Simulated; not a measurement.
Is this BIrPd structure a true minimum?

The structure comes from a generated guess, relaxed at this level; another structure or a mixture of phases may lie lower.

Method: DFT PBE, scalar-relativistic, plane waves, PAW. Plane waves to 420 eV, a k mesh through Γ of 16×16×12 on the computed 3-atom cell and Gaussian smearing (0.10 eV); no spin polarisation.

The cell below (3 atoms, space group P4/mmm (No. 123)) is relaxed within its symmetry.

```
CELL_PARAMETERS angstrom
3.00852 0.00000 0.00000
0.00000 3.00852 0.00000
0.00000 0.00000 4.30404
ATOMIC_POSITIONS crystal
B 0.50000 0.50000 0.00000
Pd 0.50000 0.50000 0.50000
Ir 0.00000 0.00000 0.00000
```

For the test a repeat of it with 6 atoms (edges 3.01, 4.30, 6.02 Å) was strained at random (σ = 1.5 % a component), the atoms were moved at random (σ = 0.10 Å), and all was relaxed again on a coarse 8×6×4 mesh (in the run’s order of axes) with 0.20 eV smearing, with no symmetry imposed.

These runs have no spin–orbit coupling, which can matter for Ir.

**Question.** What happens?

**Answer.** It doesn't return. The energy falls by 258 meV/atom on that mesh, the volume changes by -4.8 %, and the end has space group Amm2 (No. 38) at a loose tolerance. Relaxed again on a 16×18×18 mesh with 0.10 eV smearing, the new structure lies 246 meV/atom below the first (mesh in the axes of the run's cell; the cell below is made exact in the group named). Space group Amm2 (No. 38), orthorhombic, a = 2.817 Å, b = 2.818 Å, c = 9.339 Å. Around B lie 4 Ir at 2.17 Å and 2 Pd at 2.18 Å; around Pd lie 2 B at 2.18 Å, 4 Pd at 2.82 Å and 6 Ir at 2.89–2.93 Å; Ir is surrounded by 4 B at 2.17 Å, 4 Ir at 2.82 Å and 6 Pd at 2.89–2.93 Å.

```
B Pd Ir
1.0
     2.81740    0.00000    0.00000
     0.00000    1.40914    4.66950
     0.00000   -1.40914    4.66950
B Pd Ir
1 1 1
Direct
  0.50000 0.47127 0.47127
  0.50000 0.14888 0.14888
  0.00000 0.87863 0.87863
```

Wall time of the runs, where recorded: PBE single point (6 atoms), 5.5 s; PBE cell relaxation (3 runs, 3 to 6 atoms), 39 s to 6.2 min each. They ran on one thread of Intel Xeon Platinum 8488C (Sapphire Rapids). Launch command: `dft run input.yaml --threads 1 --pin off --max-ram 2560MiB --backend cpu --events-out ev --progress --plain --runs-dir out`. The times give a sense of scale, and aren't a controlled comparison. The hosts were shared, so the times are rough. The program was a development build.
